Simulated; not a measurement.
LiHg (CsCl type, Pm-3m), PBE in a plane-wave PAW code, all energies at zero smearing, with the estimated change up to a 700 eV cutoff added, with one set of potentials and settings (totals compare only within such a set). Cell of 2 atoms (1 Li, 1 Hg): -14018.902 eV.

```
element                reference phase  E (eV/atom)
-------  -----------------------------  -----------
Li          Fm-3m, 1 atoms in the cell    -204.6902
Hg       P6_3/mmc, 2 atoms in the cell  -13813.4607
```

Formation energy per atom, worked out: (-14018.902 − 1×(-204.6902) − 1×(-13813.4607))/2 = -0.376 eV/atom (-36 kJ per mol of atoms), at 0 K, without zero-point energy or fitted corrections.

The workflow started from an entry of the Crystallography Open Database (COD). Its standing as an ambient phase is unchecked. The PBE relaxation kept the symmetry of its start; whether a distortion lowers the energy is not shown. The references are the lowest solids computed at this level, not always the standard phases. Scalar-relativistic: spin–orbit coupling is off unless named, which matters more the heavier the elements.

Potentials: the later of the program's two PAW sets.
